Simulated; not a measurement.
SnSe2, one structure, two calculations

Cell: a structure deposited in the COD, ions relaxed with PBE at fixed cell.

```xyz
3
Lattice="3.8110 0.0000 0.0000 -1.9055 3.3004 0.0000 0.0000 0.0000 6.1360" Properties=species:S:1:pos:R:3 pbc="T T T"
Sn    0.0000    0.0000    0.0000
Se    0.0000    2.2003    1.6058
Se    1.9055    1.1001    4.5302
```

Atoms are numbered from 1 in the order listed; like atoms form one site, named after its first atom.

First run. Method: Kohn–Sham DFT, PBE, plane waves and PAW, scalar-relativistic, 420 eV cutoff, Γ-centred 13×13×7 k-points, Fermi–Dirac smearing 0.02 eV.

```
site  atom  V_zz (10²¹ V/m²)     η
  Sn     1             -0.18  0.00
  Se     2             -4.64  0.00
```

Second run. The same atoms and settings, except that the functional is LDA.

Task: What does the second run give?

Result: 

```csv
site,atom,V_zz,η,change of V_zz
Sn,1,-0.072,0.00,+0.11
Se,2,-4.53,0.00,+0.11
```

The largest change of V_zz is on Sn, from -0.18 to -0.072. In per cent, |V_zz| changes by -2 on Se (all sites that start above 0.5).

Without spin–orbit coupling (the program notes it for Sn) the gradients can shift by some per cent, and by up to a factor of two, as the program warns.
For the second run: The largest force is 0.3 eV/Å, so the atoms aren't at the calculated equilibrium and relaxing them would move these values. With a gap of 0.4 eV on this mesh, the gradients can still move by some per cent as the k-mesh gets denser.

Of two timed runs behind this (inputs of 3 atoms), the shorter took 22 s of wall time and the longer 67 s, on one thread of Arm Neoverse V2. Launch command: `dft run input.yaml --threads 1 --pin off --max-ram 3072MiB --backend cpu --events-out ev --progress --plain --runs-dir out`. The hosts were shared, and the program was a development build.
